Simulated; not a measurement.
Two states of MnCl$_{2}$

```yaml
crystal:
  lattice:
    - [6.02747, 0.00000, 0.00000]
    - [0.00000, 6.02747, 0.00000]
    - [0.00000, 0.00000, 3.96217]
  atoms:
    - { symbol: Mn, position: [0.00000, 0.00000, 0.00000] }
    - { symbol: Mn, position: [0.50000, 0.50000, 0.50000] }
    - { symbol: Cl, position: [0.30400, 0.30400, 0.00000] }
    - { symbol: Cl, position: [0.69600, 0.69600, 0.00000] }
    - { symbol: Cl, position: [0.80400, 0.19600, 0.50000] }
    - { symbol: Cl, position: [0.19600, 0.80400, 0.50000] }
```

Single point with r2SCAN. Cutoff 500 eV, PAW datasets, 4×4×6 Γ-centred k mesh, fermi-dirac filling (width 0.1 eV).

State A: Mn1 up, Mn2 down (collinear spin). State B: Mn1 up, Mn2 up (collinear spin).

**Question.** Which state is lower, and how do they differ?

**Answer.** State A is lower by 12.0 meV an atom at zero smearing.

```tsv
state	free energy (meV/atom)	largest moment in a small sphere (μB)	net moment (μB/cell)	gap on mesh (eV)	pressure (GPa)	largest force (eV/Å)
A	0.0	4.50	0.00	3.31	-3.2	0.01
B	12.0	4.53	10.00	2.82	-2.7	0.03
```

Origin: a known structure type with other elements, at an estimated volume, so it need not be a known compound.

Cost: of two timed runs behind this (inputs of 6 atoms), the shorter took 1.8 min of wall time and the longer 2.4 min, on one thread (processor not recorded). The program was a development build.
